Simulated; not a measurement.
The relaxed structure here is a generated cell of In: the first start was made by placing the elements on the sites of a structure type, and the end was not matched to a known phase here, so it may be hypothetical. Known forms of In include space group No. 139.

The end point of a relaxation of In. Space group Immm (No. 71). The numbers are results of r2SCAN (plane waves to 500 eV, PAW, scalar-relativistic), not measurements.

```xyz
2
Lattice="-1.5708 2.2894 4.2511 1.5708 -2.2894 4.2511 1.5708 2.2894 -4.2511" Properties=species:S:1:pos:R:3 pbc="T T T"
In     0.0000     2.2894     1.4430
In     1.5708     0.0000     2.8081
```

For In, the volume per atom comes out as 30.58 Å³. The band gap comes out as zero (metallic) and the density of states at the Fermi level is about 0.34 states/eV/atom (0.05 eV Fermi–Dirac broadening, 18×18×18 k-mesh). The shortest distances is In–In 2.89 Å and the k-mesh is 18×18×18.

Band energies at high-symmetry points (eV from the Fermi level; labels of this space group; no spin-orbit coupling), from −5 eV up to 4.1 eV:

```csv
point,energies
Γ,-0.46 -0.21 -0.10 3.05 3.80
X,-1.33 1.22
F2,-4.73 -3.93 -2.29 2.16 3.67
Σ0,-4.73 -3.93 -2.29 2.16 3.67
Y0,-3.14
U0,-3.14
R,-4.76 -4.20 -0.39 1.54 3.23
W,-3.65 -2.53 -1.85 -1.68 2.01
```

No spin polarisation in the result.

It was reached from a disturbed copy of a P6/mmm (No. 191) cell, against which it lies -0.12 eV/atom.
